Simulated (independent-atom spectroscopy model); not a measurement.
k-ratios are calculated against notional pure-element standards by Monte Carlo with 8000 tracks; absorption is included, secondary fluorescence is not, and H to Be give no line.

Question: At 20 keV and take-off angle 40° a compound of density 4.241 g/cm³ gives the k-ratios Y Lα 0.781, Al Kα 0.105. It holds only these elements. What is its simplest formula?

Answer: The composition follows by iterating the matrix correction: Y₂Al, with mass fractions Y 86.8 %, Al 13.2 %. The matrix corrections, mass fraction over k-ratio, are Y 1.11, Al 1.25; the escaping fractions of the generated X-rays are Y 0.66, Al 0.58.

Run: 3.4 s of CPU time on 1 thread of Intel(R) Xeon(R) Processor @ 2.60GHz (shared host), peak memory 0.87 GiB. The time includes the standards where they had not yet been cached.
